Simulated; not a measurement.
Phonons of a relaxed structure of AlIr by density-functional perturbation theory (low response-accuracy setting, no LO–TO term) at Γ and zone-boundary points with q components 0 or ½ of the primitive reciprocal vectors. These are PBEsol (plane waves to 420 eV, PAW, scalar-relativistic) values and carry that method's errors. Γ-centred k-mesh 16×16×16, Fermi–Dirac smearing 0.05 eV. The values are rounded to 5 cm⁻¹; in metals they can shift with mesh and smearing, which were not varied here.

```
AlIr
1.0
    2.99009     0.00000     0.00000
    0.00000     2.99009     0.00000
    0.00000     0.00000     2.98785
Al Ir
1 1
Direct
  0.50000   0.50000   0.50000
  0.00000   0.00000   0.00000
```

Space group Pm-3m (No. 221) within a tolerance of 0.01 Å, CsCl type. The slight tetragonal distortion of the cell is left over from the relaxation. In the cubic crystal (½, 0, 0) and (0, 0, ½) are equivalent; their highest modes, 442.6 and 442.2 cm⁻¹, differ in the table only through rounding.

| q | wavenumbers (cm⁻¹; i marks imaginary) |
|---|---|
| Γ | 0 (×3), 290 (×3) |
| (½, 0, 0) | 110 (×2), 175, 300 (×2), 445 |
| (½, ½, 0) | 125, 135 (×2), 275, 345 (×2) |
| (0, 0, ½) | 110 (×2), 175, 300 (×2), 440 |

Q: What do these wavenumbers say about the structure?

A: No instability shows at these points (nothing beyond 15i cm⁻¹, the threshold used here). Other wavevectors were not sampled, so this does not prove stability.

The calculation was run without spin polarisation.

The first start was generated by placing the elements on the sites of a structure type. Materials Project lists a structure of AlIr in the same space group, Pm-3m (No. 221); the sites were not compared with it, nor with measured phases.
